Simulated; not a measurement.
NbC (rock salt, Fm-3m), a = 4.482 Å, b = 4.482 Å, c = 4.482 Å, α = 90.00°, β = 90.00°, γ = 90.00°; the cell used has 2 atoms.

Relaxed with r²SCAN.

Q: Decompose the optical modes at the zone centre into irreducible representations, and say which are infrared and Raman allowed.

A: Point group m-3m: Γ_opt = T1u. Infrared: T1u. Raman: none.

Q: Assign frequencies (DFPT, the unnamed program at the r²SCAN level (PAW)).

A: T1u 512 cm⁻¹.

Symmetry was held in the r²SCAN relaxation; of distortions, only those at the zone centre were tested. No spin polarisation was allowed. As this level gives no gap, phonon frequencies hold no LO–TO term and depend on the k-mesh and smearing (Fermi–Dirac, 0.1 eV here).

Potentials: the later of the program's two PAW sets.
